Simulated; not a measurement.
A run. Input:

Input:
```yaml
crystal:
  lattice:
    - [-1.7264737738, 1.7264737738, 2.3018035675]
    - [1.7264737738, -1.7264737738, 2.3018035675]
    - [1.7264737738, 1.7264737738, -2.3018035675]
  atoms:
    - { symbol: In, position: [0.0, 0.0, 0.0] }
kpoints:
  mp_grid: { grid: [17, 17, 17] }
  band_path:
    path:
      - [[0.0, 0.0, 0.0], [0.0, 0.0, 0.5], [0.25, 0.25, 0.25], [0.0, 0.5, 0.0], [0.0, 0.0, 0.0], [0.5, 0.5, -0.5], [0.3906447295, 0.6093552705, -0.3906447295]]  # Γ-X-P-N-Γ-M-S
      - [[-0.3906447295, 0.3906447295, 0.3906447295], [0.0, 0.0, 0.0]]  # S_0-Γ
      - [[0.0, 0.0, 0.5], [-0.281289459, 0.281289459, 0.5]]  # X-R
      - [[0.5, 0.5, -0.281289459], [0.5, 0.5, -0.5]]  # G-M
    npoints: 12
basis: { xc_grid: 2 }
hamiltonian:
  xc: pbe
  pseudopotentials: { paw: { folder: ./paw }, kind: paw }
scf:
  n_extra_bands: 8
  convergence: { dr2_threshold: 0.0000000001 }
  occupations: { method: gaussian, width: 0.1 }
checkpoint: { write: metal.run }
output:
  forces: true
  stress: true
  eigenvalues: true
  cutoff_correction: 700 eV
  dos:
    e_range: [-15.0, 12.0]
    de: 0.05
    nscf_kmesh: { grid: [25, 25, 25] }
    projected: { site_lists: { cell: [In] } }
```

Output (shortened):

```
Pseudopotential: In, paw, valence charge 13
Functional definition: PBE
Crystal: 1 atoms, lattice volume = 27.444 Å³
Basis set: ecut = 420 eV, 535 PW (Γ), exchange–correlation on 48×48×48 points (8 copies of the dense FFT grid, shifted against one another)
Bands: 15, of which v1, the nominal top of the filled ones, is band 7 counted from 1 (6 counted from 0)
Symmetry: 16 space group operations
Space group: I4/mmm (ITA 139), of the structure as read, at distance tolerance 3.0e-5 Å
k-points: 405 of 4913
SCF iter   1: F=—  HF=-5597.936801 eV  |F-HF|=—  |Δ(HF+E_count)|=         —  Δρ=1.29e-2  dr2=6.40e-2  ethr=3.10e-3  ⟨swp⟩=5.7  Hψ=35400  notcnv=0  defer=200
preconditioner: auto → none
SCF iter   2: F=—  HF=-5597.919186 eV  |F-HF|=—  |Δ(HF+E_count)|=   1.76e-2  Δρ=8.56e-3  dr2=2.28e-2  ethr=4.92e-4  ⟨swp⟩=2.0  Hψ=11400  notcnv=0  defer=1154
SCF iter   3: F=—  HF=-5597.915762 eV  |F-HF|=—  |Δ(HF+E_count)|=   3.42e-3  Δρ=1.21e-3  dr2=5.17e-4  ethr=1.76e-4  ⟨swp⟩=2.9  Hψ=7889  notcnv=0  defer=1154
SCF iter   4: F=—  HF=-5597.915726 eV  |F-HF|=—  |Δ(HF+E_count)|=   3.57e-5  Δρ=1.30e-4  dr2=2.88e-6  ethr=3.98e-6  ⟨swp⟩=2.3  Hψ=8266  notcnv=0  defer=1195
SCF iter   5: F=—  HF=-5597.915723 eV  |F-HF|=—  |Δ(HF+E_count)|=   2.56e-6  Δρ=1.84e-5  dr2=4.75e-8  ethr=2.21e-8  ⟨swp⟩=2.0  Hψ=7428  notcnv=0  defer=1195
SCF iter   6: F=—  HF=-5597.915724 eV  |F-HF|=—  |Δ(HF+E_count)|=   6.73e-8  Δρ=1.30e-6  dr2=2.59e-10  ethr=3.66e-10  ⟨swp⟩=2.0  Hψ=7434  notcnv=0  defer=1195
SCF iter   7: F=-5597.915724 eV  HF=-5597.915724 eV  |F-HF|=9.09e-13  |Δ(HF+E_count)|=  4.73e-11  Δρ=9.24e-8  dr2=1.02e-12  ethr=1.00e-12  ⟨swp⟩=9.3  Hψ=27329  notcnv=0
SCF 1 converged in 7 iterations: F = -5597.915724 eV  dr2 = 1.02e-12
NSCF: frozen V_eff on 112 k-points
NSCF: frozen V_eff on 1183 k-points
SCF converged after 7 iterations
Free energy (F): -5597.915724 eV
Harris-Foulkes:  -5597.915724 eV  (|F-HF|=9.09e-13)
Internal energy: -5597.913948 eV  (E = F + TS)
E sigma→0 (E₀):  -5597.914836 eV
Entropy (-TS):   -0.001775 eV (-1.775 meV/atom)
Estimated correction to a cutoff of 700 eV: -0.000780 eV
Fermi energy:    9.683981 eV
--- Per-component energies (eV) ---
  E_band       = -30.318916
  E_kinetic    = 216.013802
  E_local      = -1040.569463  (includes V_loc(G=0)·N_el)
  E_nonlocal   = 326.509007
  E_hartree    = 415.125709
  E_xc         = -143.592558
  E_vxc        = -89.972885  (∫ρ·V_xc dr)
  E_paw        = -4206.336590  (= ΣΔE_a)
  E_vpaw       = -272.550912  (= ΣTr[D̂ρ^β])
  E_aug_tail   = 0.000143  (compensation charges beyond the density's cutoff)
  E_ewald      = -1165.063998
  E_smearing   = -0.001775  (= −TS)
  E_closure    = 0.000000  (closes the sum)
  Σ components = -5597.915724   (vs F -5597.915724, Δ=0.00e0)
  [band-id]    e_kinetic+e_local+e_nonlocal+2·e_hartree+e_vxc+e_vpaw+e_augmentation_tail = -30.318890   (vs E_band -30.318916, Δ=2.57e-5)
--- Forces (eV/Å), atoms counted from 1 ---
  atom   1  In     0.00000000     0.00000000     0.00000000
  max |Σ_I F_I| component: 0.0 eV/Å
--- Stress (GPa, compression-positive) ---
        0.007459       0.000000       0.000000
        0.000000       0.007459       0.000000
        0.000000       0.000000       0.007898
  P = ⅓ Tr σ = 0.0076 GPa (0.076 kbar)
--- Band table (eV; the first three rows and the last of 405) ---
  k-point 0: bands = ["-4.9365", "-4.9365", "-4.8702", "-4.8001", "-4.7334", "0.4543", "19.7384", "19.8873", "19.8873", "21.1171", "23.2542", "23.2542", "23.3671", "25.2184", "25.8797"]
  k-point 1: bands = ["-4.9424", "-4.9250", "-4.8623", "-4.8028", "-4.7330", "0.5478", "19.1809", "19.3360", "19.5338", "20.6667", "23.8673", "23.9215", "24.0428", "24.1752", "25.9891"]
  k-point 2: bands = ["-4.9592", "-4.8916", "-4.8396", "-4.8148", "-4.7287", "0.8293", "18.1005", "18.2747", "18.6660", "19.8960", "22.0175", "25.1242", "25.3284", "25.4748", "26.3172"]
  k-point 404: bands = ["-5.0807", "-5.0176", "-4.6429", "-4.5931", "-4.5889", "8.0793", "8.1546", "12.5652", "13.1529", "16.3898", "17.1215", "29.9597", "32.1125", "32.5084", "32.5952"]
```

Cost: roughly 30 core-seconds on shared cores.

Its axis ratio c/a = 1.33 departs by over 6 % from that of the usual cell of this phase: another minimum, or an error of the functional. The PBE relaxation kept the symmetry of its start; its stability against distortions is not shown here. Spin–orbit coupling is left out wherever it is not named.

Potentials: the earlier of the program's two PAW sets.

The program is a plane-wave DFT code.
